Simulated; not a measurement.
MgO (rock salt, Fm-3m) under volume change, PBEsol in a plane-wave PAW code, scaled uniformly.

| V (Å³/atom) | E − E(relaxed) (meV/atom) | P (GPa) | gap on the k-mesh (eV) |
|---|---|---|---|
| 8.513 | 43.7 | 18.03 | 5.58 |
| 8.794 | 18.4 | 11.05 | 5.24 |
| 9.075 | 4.3 | 5.10 | 4.92 |
| 9.355 | 0.0 | -0.01 | 4.62 |
| 9.636 | 3.9 | -4.38 | 4.34 |
| 9.917 | 15.0 | -8.14 | 4.08 |
| 10.197 | 32.1 | -11.37 | 3.84 |

**Question.** What does a third-order Birch–Murnaghan fit give for V₀, B₀ and B′?

**Answer.** V₀ = 9.35 Å³/atom, B₀ = 157 GPa, B′ = 4.1.

**Question.** How does the gap respond to pressure near equilibrium?

**Answer.** dE_g/d ln V ≈ -9.6 eV, so dE_g/dP = −(dE_g/d ln V)/B₀ ≈ 61 meV/GPa (for the gap sampled on this mesh).

The PBEsol relaxation started from a hypothetical trigonal six-atom cell and ended in rock salt, with the volume moving by -16 % on the way; phonons of the rock-salt cell on a q-mesh show no instability.

Potentials: the later of the program's two PAW sets.
